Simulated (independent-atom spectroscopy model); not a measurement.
**Microprobe k-ratios of PbO₂**

Material: PbO₂, density 9.54 g/cm³ (from a cell in the Crystallography Open Database). k-ratios are calculated against notional pure-element standards by Monte Carlo with 8000 tracks; absorption is included, secondary fluorescence is not, and H to Be give no line. Absorption of lines under 1 keV comes from tables that are poor there, so their k-ratios are uncertain by tens of per cent; lines near an edge of the matrix are ill-defined too.

Beam 20 keV at normal incidence, take-off angle 40°.

```
 line  mass share (%)  k-ratio  k / mass fraction  escaping fraction  mean depth (nm)
Pb Mα            86.6    0.821               0.95               0.71              300
 O Kα            13.4   0.0397               0.30               0.11              330
```

Run: 0.73 s of CPU time on 1 thread of Intel(R) Xeon(R) Processor @ 2.60GHz (shared host), peak memory 0.87 GiB. The time includes the standards where they had not yet been cached.
